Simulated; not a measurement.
As:
```yaml
crystal:
  lattice:
    - [1.90610, 1.10049, 3.59449]
    - [-1.90610, 1.10049, 3.59449]
    - [0.00000, -2.20098, 3.59449]
  atoms:
    - { symbol: As, position: [0.22641, 0.22641, 0.22641] }
    - { symbol: As, position: [0.77359, 0.77359, 0.77359] }
```

Relaxed with PBE. Special points in fractions of this cell's reciprocal vectors: Γ (0.000, 0.000, 0.000); T (0.500, 0.500, 0.500); H2 (0.771, 0.229, 0.500); H0 (0.500, -0.229, 0.229); L (0.500, 0.000, 0.000); S0 (0.365, -0.365, 0.000); S2 (0.635, 0.000, 0.365); F (0.500, 0.000, 0.500).

List the band energies nearest the Fermi level at these points for PBE (plane waves, PAW).

In eV from the Fermi level; about four levels below and three above (degenerate sets whole), none deeper than 8.9 eV; points with the same levels are listed once.

```csv
k,below,above
Γ,-6.16 -2.48 -1.95 -1.95,1.58 2.75 2.75
T,-1.70 -1.70 -0.70,0.79 0.79 1.62
H2,-5.62 -5.13 -1.45,1.15 5.02 5.23
L,-2.80 -2.75 -0.51 -0.35,0.34 1.36 8.79
S0,-5.87 -3.44 -3.43,2.94 3.10 5.44
F,-5.77 -4.05 -3.93,1.56 5.08 6.57
```

Space group R-3m (A7 (α-As type)). Symmetry was held in the PBE relaxation. Spin–orbit coupling is left out wherever it is not named.

Potentials: the later of the program's two PAW sets.
